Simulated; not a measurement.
## B₅C₂ and its competing phases

Theory: DFT PBE, scalar-relativistic, plane waves, PAW. All cells share a 420 eV cutoff and Γ-centred k meshes spaced about 0.3 Å⁻¹ or finer (0.25 for metals, 2π included). No spin polarisation.

Formation energies are uncorrected and refer to the elements' standard structures at the same level.

Temperature and zero-point effects are left out. The reference form of C is held partly by dispersion forces, which this level lacks.

The competitors are the elements and 3 reference phases of this chemical system (from databases or known types: B13C2, B4C, B6C), relaxed at the same level; other known phases may be missing.

The candidate was reached from: a cell proposed by chemical analogy.

```cif
data_structure
_symmetry_space_group_name_H-M 'P 1'
_symmetry_Int_Tables_number 1
_cell_length_a 4.9419
_cell_length_b 4.9419
_cell_length_c 4.7546
_cell_angle_alpha 111.423
_cell_angle_beta 111.423
_cell_angle_gamma 67.909
_cell_volume 96.60
loop_
_atom_site_label
_atom_site_type_symbol
_atom_site_fract_x
_atom_site_fract_y
_atom_site_fract_z
_atom_site_occupancy
B1 B 0.79429 0.31557 0.21353 1
B2 B 0.68442 0.20570 0.78647 1
B3 B 0.20570 0.68442 0.78647 1
B4 B 0.31557 0.79429 0.21353 1
B5 B 0.67079 0.99345 0.00637 1
B6 B 0.32921 0.00655 0.99363 1
B7 B 0.99345 0.67079 0.00637 1
B8 B 0.00655 0.32921 0.99363 1
B9 B 0.79042 0.79042 0.67679 1
B10 B 0.20958 0.20958 0.32321 1
C1 C 0.57905 0.57905 0.41845 1
C2 C 0.42095 0.42095 0.58155 1
C3 C 0.99944 0.99944 0.33844 1
C4 C 0.00056 0.00056 0.66156 1
```

The lowest competing mixture at this composition:

| phase | space group | source | share of atoms | ΔE_f (eV/atom) |
| --- | --- | --- | --- | --- |
| C | - | element | 0.1071 | -0.0002 |
| B4C | Cm (No. 8) | Materials Project | 0.8929 | -0.100 |

The lowest database cell of C (-0.0002) lies slightly below the reference, hence the non-zero entry.

Problem. What are the hull's energy here, the candidate's formation energy and its margin?

Solution. The hull lies at -0.089 eV/atom, the weighted sum of the last column. The candidate has 0.030 eV/atom, which is 119 meV/atom above it (120 meV/atom from unrounded values). It is metastable at best. Phonons aren't part of this comparison. It holds B–B nets (shortest 1.64 Å) and C–C pairs (shortest 1.53 Å).
